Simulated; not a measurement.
A distorted cell of AlB$_{2}$ (space group P6/mmm):

```
AlB2
1.0
    3.05310     0.00000     0.00000
   -1.52655     2.64406     0.00000
    0.00000     0.00000     3.14648
Al B
1 2
Cartesian
  0.00000   0.00000   0.00000
  1.52655   0.88135   1.57324
  0.00000   1.76271   1.57324
```

The numbers are results of PBEsol (plane waves to 420 eV, PAW, scalar-relativistic), not measurements. k mesh 18×18×14 (Γ-centred), Fermi-Dirac smearing 0.05 eV. Energies are smeared free energies. Stress and pressure are positive under compression. With partly filled bands, the response to shear is sensitive to the k mesh, so small differences along c/a are uncertain. AlB2 was relaxed with its symmetry unable to fall. The PAW data are the program's earlier set.

Question: What is the stress tensor (GPa)?

Answer: 
```
  -12.5      0.0      0.0
    0.0    -12.5      0.0
    0.0      0.0     16.7
```
The pressure, a third of the trace, is -2.8 GPa.

Question: It is the relaxed cell deformed to V/V₀ = 1.000, (c/a)/(c/a)₀ = 0.947, c along z, fractional positions held. What is its energy relative to the relaxed cell?

Answer: 27 meV/atom.

(Under strain, the slope of the energy per volume gives the stress and its curvature an elastic modulus.)
